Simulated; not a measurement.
NbAu2: course of a relaxation

All numbers below come from DFT PBEsol, scalar-relativistic, plane waves, PAW. Settings: 420 eV cutoff, 12×12×16 k-mesh, Gaussian smearing of 0.10 eV, no spin polarisation.

What was changed: relaxed at 25 GPa.

Spin–orbit coupling is left out, which can shift energies with elements as heavy as these.

Other phases may be more stable at this pressure.

Command:

```bash
dft run input.yaml --threads 1 --pin off --max-ram 2560MiB --backend cpu --events-out ev --progress --plain --runs-dir out
```

Input:

```yaml
crystal:
  lattice:
    - [4.4712647998, 0.0, 0.0]
    - [-2.2356323999, 3.8722289037, 0.0]
    - [0.0, 0.0, 2.6403954099]
  atoms:
    - { symbol: Nb, position: [0.0, 0.0, 0.0] }
    - { symbol: Au, position: [0.3333333333, 0.6666666667, 0.5] }
    - { symbol: Au, position: [0.6666666667, 0.3333333333, 0.5] }
basis:
  ecutwfc: 420
kpoints:
  mp_grid: { grid: [12, 12, 16] }
hamiltonian:
  xc: pbesol
scf:
  occupations: { method: gaussian, width: 0.1 }
output:
  forces: true
  stress: true
  eigenvalues: true
relax:
  adjacent_minimum: "off"
  f_tol: 0.008
  max_steps: 50
  cell: { stress_tol: 0.08, p_target: 25.0 }
```

F is the free energy. Steps run on the plane waves of an earlier cell, but the last one, and at times one on the way, on a freshly chosen basis, so a repeated geometry can differ a little in energy. The relaxation lowers the enthalpy F + PV at the target pressure, so F itself can rise.

Steps:

| step | F − F(1) (eV) | largest force component (eV/Å) | V (Å³/atom) | P (GPa) |
| --- | --- | --- | --- | --- |
| 1 | 0.0000 | 0.000 | 15.238 | 26.26 |
| 2 | -0.0887 | 0.000 | 15.435 | 22.13 |
| 3 | -0.0284 | 0.000 | 15.298 | 24.98 |
| 4 | -0.0285 | 0.000 | 15.298 | 24.98 |

Relaxed structure:

```xyz
3
Lattice="4.4770 0.0000 0.0000 -2.2385 3.8772 0.0000 0.0000 0.0000 2.6439" Properties=species:S:1:pos:R:3 pbc="T T T"
Nb    0.0000    0.0000    0.0000
Au    0.0000    2.5848    1.3219
Au    2.2385    1.2924    1.3219
```

Symmetry: P6/mmm, No. 191, hexagonal system. The conventional cell has a = 4.477 Å, b = 4.477 Å, c = 2.644 Å, α = 90.00°, β = 90.00°, γ = 120.00°. Around Nb (site symmetry 6/mmm) lie 2 Nb at 2.64 Å and 12 Au at 2.90 Å. Au (site symmetry -6m2) has 5 Au at 2.58 to 2.64 Å and 6 Nb at 2.90 Å as nearest neighbours.

The run converged. The run took 51 s on 1 thread of Intel(R) Xeon(R) Platinum 8259CL CPU @ 2.50GHz (Skylake/Cascade Lake), with other jobs on the host, peak memory 0.54 GiB.